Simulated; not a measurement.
Input:

Input:
```yaml
crystal:
  lattice:
    - [4.8186042267, 0.0, 0.0]
    - [-2.4093021133, 4.1730336711, 0.0]
    - [0.0, 0.0, 8.1494542431]
  atoms:
    - { symbol: Ba, position: [0.0, 0.0, 0.0] }
    - { symbol: Cd, position: [0.6666666667, 0.3333333333, 0.6314392228] }
    - { symbol: Cd, position: [0.3333333333, 0.6666666667, 0.3685607772] }
    - { symbol: Sb, position: [0.6666666667, 0.3333333333, 0.2643140222] }
    - { symbol: Sb, position: [0.3333333333, 0.6666666667, 0.7356859778] }
kpoints:
  mp_grid: { grid: [7, 7, 4] }
  band_path:
    path:
      - [[0.0, 0.0, 0.0], [0.5, 0.0, 0.0], [0.3333333333, 0.3333333333, 0.0], [0.0, 0.0, 0.0], [0.0, 0.0, 0.5], [0.5, 0.0, 0.5], [0.3333333333, 0.3333333333, 0.5], [0.0, 0.0, 0.5]]  # Γ-M-K-Γ-A-L-H-A
      - [[0.5, 0.0, 0.5], [0.5, 0.0, 0.0]]  # L-M
      - [[0.3333333333, 0.3333333333, 0.5], [0.3333333333, 0.3333333333, 0.0]]  # H-K
      - [VBM, CBM]
    npoints: 12
hamiltonian:
  xc: r2scan
  pseudopotentials: { kind: paw }
scf:
  n_extra_bands: 10
  convergence: { dr2_threshold: 0.0000000001 }
  occupations: { method: fixed }
checkpoint: { write: static.run }
output:
  forces: true
  stress: true
  eigenvalues: true
  cutoff_correction: 700 eV
  dos:
    e_range: [-15.0, 12.0]
    de: 0.05
    nscf_kmesh: { grid: [10, 10, 5] }
    projected: { site_lists: { cell: [Ba, Cd, Sb] } }
```

Output (shortened):

```
Pseudopotential: Ba, paw, valence charge 10
Pseudopotential: Cd, paw, valence charge 20
Pseudopotential: Sb, paw, valence charge 15
Functional definition: r2SCAN
Crystal: 5 atoms, lattice volume = 163.871 Å³
Basis set: ecut = 500 eV, 4139 PW (Γ), exchange–correlation on 144×144×240 points (64 copies of the dense FFT grid, shifted against one another)
Bands: 50, of which v1, the nominal top of the filled ones, is band 40 counted from 1 (39 counted from 0)
Symmetry: 12 space group operations
Space group: P-3m1 (ITA 164), of the structure as read, at distance tolerance 5.5e-5 Å
k-points: 28 of 196
SCF iter   1: F=—  HF=-35502.498498 eV  |F-HF|=—  |Δ(HF+E_count)|=         —  Δρ=5.07e-3  dr2=4.23e-2  dr2_τ=2.31e-2  ethr=1.77e-3  ⟨swp⟩=5.0  Hψ=4661  notcnv=0  defer=205
preconditioner: auto → Resta (q_TF=auto, 2.421 Å⁻¹)
SCF iter   2: F=—  HF=-35502.559798 eV  |F-HF|=—  |Δ(HF+E_count)|=   6.13e-2  Δρ=2.85e-3  dr2=1.07e-2  dr2_τ=9.16e-4  ethr=5.29e-5  ⟨swp⟩=3.0  Hψ=2642  notcnv=0  defer=223
SCF iter   3: F=—  HF=-35502.561079 eV  |F-HF|=—  |Δ(HF+E_count)|=   1.28e-3  Δρ=7.10e-4  dr2=9.81e-4  dr2_τ=5.97e-5  ethr=1.34e-5  ⟨swp⟩=3.0  Hψ=2442  notcnv=0  defer=224
SCF iter   4: F=—  HF=-35502.561301 eV  |F-HF|=—  |Δ(HF+E_count)|=   2.22e-4  Δρ=1.85e-4  dr2=9.35e-5  dr2_τ=3.13e-6  ethr=1.23e-6  ⟨swp⟩=2.2  Hψ=2129  notcnv=0  defer=224
SCF iter   5: F=—  HF=-35502.561340 eV  |F-HF|=—  |Δ(HF+E_count)|=   3.93e-5  Δρ=5.71e-5  dr2=8.66e-6  dr2_τ=1.71e-7  ethr=1.17e-7  ⟨swp⟩=2.0  Hψ=1814  notcnv=0  defer=224
SCF iter   6: F=—  HF=-35502.561340 eV  |F-HF|=—  |Δ(HF+E_count)|=   2.58e-7  Δρ=2.00e-5  dr2=8.05e-7  dr2_τ=1.72e-8  ethr=1.08e-8  ⟨swp⟩=2.0  Hψ=2221  notcnv=0  defer=199
SCF iter   7: F=—  HF=-35502.561397 eV  |F-HF|=—  |Δ(HF+E_count)|=   5.66e-5  Δρ=6.16e-6  dr2=8.11e-8  dr2_τ=3.32e-9  ethr=1.01e-9  ⟨swp⟩=2.0  Hψ=2368  notcnv=0  defer=184
SCF iter   8: F=—  HF=-35502.561397 eV  |F-HF|=—  |Δ(HF+E_count)|=   3.55e-8  Δρ=2.48e-6  dr2=9.38e-9  dr2_τ=5.29e-10  ethr=1.01e-10  ⟨swp⟩=2.2  Hψ=2412  notcnv=0  defer=184
SCF iter  10: F=-35502.561397 eV  HF=-35502.561397 eV  |F-HF|=1.46e-11  |Δ(HF+E_count)|=  2.84e-10  Δρ=1.32e-7  dr2=3.29e-11  dr2_τ=2.40e-12  ethr=1.00e-12  ⟨swp⟩=16.4  Hψ=9872  notcnv=0
SCF 1 converged in 10 iterations: F = -35502.561397 eV  dr2 = 3.29e-11
NSCF: frozen V_eff on 34 k-points
NSCF: frozen V_eff on 34 k-points
NSCF: frozen V_eff on 34 k-points
NSCF: frozen V_eff on 15 k-points
NSCF: frozen V_eff on 14 k-points
NSCF: frozen V_eff on 12 k-points
NSCF: frozen V_eff on 12 k-points
NSCF: frozen V_eff on 6 k-points
NSCF: frozen V_eff on 12 k-points
NSCF: frozen V_eff on 2 k-points
NSCF: frozen V_eff on 8 k-points
NSCF: frozen V_eff on 2 k-points
NSCF: frozen V_eff on 124 k-points
NSCF: frozen V_eff on 58 k-points
SCF converged after 10 iterations
Free energy (F): -35502.561397 eV
Harris-Foulkes:  -35502.561397 eV  (|F-HF|=1.46e-11)
Internal energy: -35502.561397 eV  (E = F + TS)
E sigma→0 (E₀):  -35502.561397 eV
Estimated correction to a cutoff of 700 eV: -0.006757 eV
Fermi energy:    9.140136 eV
--- Per-component energies (eV) ---
  E_band       = -1446.567841
  E_kinetic    = 1592.879538
  E_local      = -12541.236822  (includes V_loc(G=0)·N_el)
  E_nonlocal   = 851.251699
  E_hartree    = 5807.681514
  E_xc         = -749.113619
  E_vxc        = -845.847862  (∫ρ·V_xc dr)
  E_paw        = -22669.258242  (= ΣΔE_a)
  E_vpaw       = -2174.788357  (= ΣTr[D̂ρ^β])
  E_aug_tail   = 0.000010  (compensation charges beyond the density's cutoff)
  E_vtau       = 55.810744  (kinetic-family band-sum trace: ∫τ·v_τ [+ j·A + Jᵃ·Aᵃ] dr)
  E_ewald      = -7794.718422
  E_core_change = -0.047052  (= ΣΔE_core)
  E_smearing   =  0.000000  (= −TS)
  E_closure    =  0.000000  (closes the sum)
  Σ components = -35502.561397   (vs F -35502.561397, Δ=0.00e0)
  [band-id]    e_kinetic+e_local+e_nonlocal+2·e_hartree+e_vxc+e_vpaw+e_augmentation_tail+e_vtau = -1446.568023   (vs E_band -1446.567841, Δ=-1.82e-4)
--- Forces (eV/Å), atoms counted from 1 ---
  atom   1  Ba     0.00000000     0.00000000     0.00000000
  atom   2  Cd     0.00000000     0.00000000    -0.00108219
  atom   3  Cd     0.00000000     0.00000000     0.00108219
  atom   4  Sb     0.00000000     0.00000000     0.00041595
  atom   5  Sb     0.00000000     0.00000000    -0.00041595
  max |Σ_I F_I| component: 1.85e-17 eV/Å
--- Stress (GPa, compression-positive) ---
        0.001839       0.000000       0.000000
        0.000000       0.001839       0.000000
        0.000000       0.000000      -0.001736
  P = ⅓ Tr σ = 0.0006 GPa (0.006 kbar)
--- Band table (eV; the first three rows and the last of 28) ---
  k-point 0: bands = ["-96.4953", "-96.4951", "-56.6443", "-56.6424", "-56.6393", "-56.6393", "-56.6377", "-56.6377", "-19.8528", "-19.8223", "-19.8223", "-19.8222", "-19.8222", "-19.7969", "-19.7964", "-19.7954", "-19.7954", "-19.7948", "-19.7948", …
  k-point 1: bands = ["-96.4953", "-96.4951", "-56.6443", "-56.6424", "-56.6393", "-56.6393", "-56.6377", "-56.6377", "-19.8528", "-19.8224", "-19.8224", "-19.8220", "-19.8220", "-19.7969", "-19.7964", "-19.7954", "-19.7954", "-19.7949", "-19.7949", …
  k-point 2: bands = ["-96.4953", "-96.4951", "-56.6443", "-56.6424", "-56.6393", "-56.6393", "-56.6377", "-56.6377", "-19.8528", "-19.8225", "-19.8225", "-19.8220", "-19.8220", "-19.7969", "-19.7964", "-19.7952", "-19.7952", "-19.7950", "-19.7950", …
  k-point 27: bands = ["-96.4952", "-96.4952", "-56.6437", "-56.6434", "-56.6394", "-56.6384", "-56.6381", "-56.6376", "-19.9004", "-19.8224", "-19.8219", "-19.8218", "-19.8045", "-19.7964", "-19.7964", "-19.7954", "-19.7951", "-19.7950", "-19.7494", …
```

Cost: very roughly 2.2 core-minutes on shared cores.

The first step of the workflow began from a Materials Project structure, measured or hypothetical; the Crystallography Open Database copy checked does not list it. Whether it is the stable phase at ambient conditions was not checked. The r²SCAN relaxation kept the symmetry of its start; whether a distortion lowers the energy is not shown. Spin–orbit coupling is left out wherever it is not named.

Potentials: the later of the program's two PAW sets.

The program is a plane-wave DFT code.
